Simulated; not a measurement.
Ge3N4 (space group P6_3/m)

```yaml
crystal:
  lattice:
    - [8.05658, 0.00000, 0.00000]
    - [-4.02829, 6.97720, 0.00000]
    - [0.00000, 0.00000, 3.08457]
  atoms:
    - { symbol: Ge, position: [0.83056, 0.23716, 0.75000] }
    - { symbol: Ge, position: [0.16944, 0.76284, 0.25000] }
    - { symbol: Ge, position: [0.59340, 0.83056, 0.25000] }
    - { symbol: Ge, position: [0.40660, 0.16944, 0.75000] }
    - { symbol: Ge, position: [0.76284, 0.59340, 0.75000] }
    - { symbol: Ge, position: [0.23716, 0.40660, 0.25000] }
    - { symbol: N, position: [0.66667, 0.33333, 0.75000] }
    - { symbol: N, position: [0.33333, 0.66667, 0.25000] }
    - { symbol: N, position: [0.66963, 0.97421, 0.75000] }
    - { symbol: N, position: [0.33037, 0.02579, 0.25000] }
    - { symbol: N, position: [0.69542, 0.66963, 0.25000] }
    - { symbol: N, position: [0.30458, 0.33037, 0.75000] }
    - { symbol: N, position: [0.02579, 0.69542, 0.75000] }
    - { symbol: N, position: [0.97421, 0.30458, 0.25000] }
```

The slice is a (-1 1 0 0) plane (indices of the conventional cell) through the point (0.407, 0.169, 0.750) (fractional), spanned by u = [001] and v = [110] in vectors of this cell: u (3.08 Å) and v (8.06 Å, at 90° to u). It covers one period; positions are fractions (u, v).

The numbers are results of PBEsol (plane waves to 420 eV, PAW, scalar-relativistic), not measurements. k mesh 4×4×9. Inside the PAW spheres the values are not all-electron values, and peaks at nuclei hang on which shells count as valence. Ge3N4 was relaxed with its symmetry unable to fall. This structure of Ge3N4 comes from the Materials Project and wasn't matched to a measured cell, so whether it has been observed is unchecked.

Sketch the density of the lowest conduction band (whole band as if filled, smooth part) on this plane as a map.


```
v \ u   0.00   0.17   0.33   0.50   0.67   0.83
-----  -----  -----  -----  -----  -----  -----
0.94   0.027  0.016  0.007  0.025  0.007  0.016
0.84   0.006  0.002  0.014  0.037  0.014  0.002
0.75   0.002  0.003  0.003  0.002  0.003  0.003
0.66   0.005  0.002  0.004  0.008  0.004  0.002
0.56   0.021  0.011  0.004  0.005  0.004  0.011
0.47   0.016  0.026  0.022  0.016  0.022  0.026
0.38   0.034  0.047  0.033  0.021  0.033  0.047
0.28   0.004  0.005  0.006  0.005  0.006  0.005
0.19   0.020  0.008  0.003  0.003  0.003  0.008
0.09   0.019  0.025  0.021  0.015  0.021  0.025
0.00   0.012  0.034  0.020  0.008  0.020  0.034
```

Values: density of the lowest conduction band (whole band as if filled, smooth part) in e/Å³.
